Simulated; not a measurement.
# Notes on SiI2

```
Si I
1.0
     2.11653    3.66593    0.00000
    -2.11653    3.66593    0.00000
     0.00000    0.00000    6.85520
Si I
1 2
Direct
  0.00000 0.00000 0.00000
  0.33330 0.33340 0.25000
  0.66670 0.66660 0.75000
```

Method: PBE, no spin polarisation; PAW, plane waves to 420 eV, 7×7×4 Γ-centred mesh, fermi-dirac occupations (width 0.1 eV), atoms fixed.

What is the character of the valence top and the conduction bottom?

Within 0.7 eV of the edges, the states project mainly on I p (72 %) and Si s (24 %) below the gap and on Si p (74 %) and I p (16 %) above it.

What is the band gap?

The gap is 1.54 eV, indirect (the least direct gap found is 1.59 eV).

What does the stress say?

The pressure is -0.2 GPa (compression positive), so with the atoms held at these fractions the cell is close to zero pressure.

Is it stable against the elements?

-0.06 eV an atom against the elements' usual phases (free molecules for gases, crystals otherwise, with no correction for O₂ or N₂), so it is bound against them; other compounds may still compete. Relaxing would lower it.

Give the Bader charges.

Bader charges in e: Si +0.68, I -0.34. In the mean Si gives up most and I takes most.

Origin: a known structure type with other elements, at an estimated volume, so it need not be a known compound. Caveats: no spin-orbit coupling, which can shift this gap by tenths of an eV.

Run time: the run behind this (3 atoms in its input) took 21 s on one thread (processor not recorded). The program was a development build.
